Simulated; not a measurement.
# Property card for SnTe

SnTe:
Space group R3m, hexagonal axes (No. 160); a = 4.4093 Å, b = 4.4093 Å, c = 10.8077 Å, α = 90.00°, β = 90.00°, γ = 120.00°

| atom | site | symmetry | x | y | z |
|---|---|---|---|---|---|
| Sn | 3a | 3m | 0.0000 | 0.0000 | 0.7520 |
| Te | 3a | 3m | 0.0000 | 0.0000 | 0.2480 |
(The calculation used a cell of 2 atoms; values per cell refer to that cell.)

Space group R3m (No. 160), nearly rock salt; conventional cell a = b = 4.4093 Å, c = 10.8077 Å, α = β = 90.00°, γ = 120.00°.

Method: plane-wave PAW LDA. Structure relaxed to zero pressure with the same functional. Other levels are named where they apply.

Cell and energy:

```yaml
volume_per_atom: 30.33 Å³
density: 6.74 g/cm³
Formation energy from the elements (no fitted shifts): -0.27 eV/atom
```

Electronic structure:

```yaml
electronic_character: no gap, with almost no states at the Fermi level (zero-gap or semimetallic)
Density of states at the Fermi level: 0.00 states/eV per atom (mean over ±0.08 eV)
```

Mechanics:

```yaml
Bulk modulus (Birch–Murnaghan fit): 46.2 GPa
Pressure derivative B′: 6.5
```

Phonons:

```yaml
highest_zone_centre_frequency: 39 cm⁻¹
zone_centre_stability: no imaginary mode at Γ
```

The cell lies within 0.15 Å of space group Fm-3m (rock salt), so the lower symmetry may be a remainder of the relaxation. Symmetry was held in the LDA relaxation. As this level gives no gap, phonon frequencies hold no LO–TO term and depend on the k-mesh and smearing (Fermi–Dirac, 0.1 eV here). The references are the lowest solids computed at this level, not always the standard phases. Spin–orbit coupling is left out wherever it is not named.

Potentials: the later of the program's two PAW sets.
